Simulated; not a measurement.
A geometry of BaF₂ away from equilibrium: step 2 of the relaxation of a relaxed BaF2 cell, doubled along one cell vector, shaken by Gaussian noise of σ = 0.08 Å a coordinate. Calculation: PBEsol (plane waves to 420 eV, PAW, scalar-relativistic). Γ-centred k-mesh 7×4×3 on the run's cell (coarser than for final values), Fermi–Dirac smearing 0.05 eV.

```xyz
6
Lattice="3.4090 -0.0027 0.0005 -0.0053 6.8117 0.0068 0.0011 0.0072 7.1464" Properties=species:S:1:pos:R:3:forces:R:3 pbc="T T T" free_energy=-14936.411 pressure_GPa=1.8
Ba     1.5609     1.7201     3.5795   -0.0047   -0.9994    0.1236
Ba     1.7180     5.0009     3.5566   -0.0853    1.0817    0.1524
F     -0.0333    -0.0776     4.7247    0.0689   -0.0771    0.6772
F     -0.1658     3.3513     4.7849    0.0844    0.0302    0.5259
F     -0.1403     0.0532     2.4223   -0.0671   -0.0744   -0.7657
F     -0.0310     3.3851     2.4142    0.0038    0.0390   -0.7130
```

Positions in Å, forces in eV/Å, free energy of the cell in eV (comparable only within this code, potentials and settings). Largest force: 1.10 eV/Å, on Ba2 (atoms numbered as listed); the geometry lies 0.27 eV/atom above the end of its relaxation.

No spin polarisation in the result. Without a van der Waals term the distances between weakly bound units are poorly fixed.

The end of the path is a generated cell of BaF2: the first start was made by a random draw of sites in a space group, and the end was not matched to a known phase here, so it may be hypothetical. Known forms of BaF2 include space group No. 225.
